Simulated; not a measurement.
GaMo3N (anti-perovskite), relaxed and computed with several functionals (plane waves, PAW).

```csv
functional,a (Å),ΔH_f (eV/atom),B₀ by P(V) fit (GPa)
PBEsol,4.062,-0.26,264
r²SCAN,(withheld),(withheld),(withheld)
PBE,4.103,-0.16,242
```

What belongs in the gaps?


- r²SCAN, a (Å): 4.085
- r²SCAN, ΔH_f (eV/atom): -0.18
- r²SCAN, B₀ by P(V) fit (GPa): 258

Typed or built starts, not in the databases checked: GaMo3N, anti-perovskite. Began spin-polarised and lost the moments: GaMo3N, anti-perovskite with PBEsol; GaMo3N, anti-perovskite with r²SCAN; GaMo3N, anti-perovskite with PBE. All cells were relaxed under the symmetry of their starts (and spin orders); stability against distortions was not tested throughout. Scalar-relativistic: spin–orbit coupling is off unless named, which matters more the heavier the elements.

Potentials: the later of the program's two PAW sets.

The program is a plane-wave DFT code.

Formation energies count from the lowest solids of the elements computed at the same level, not from gases.
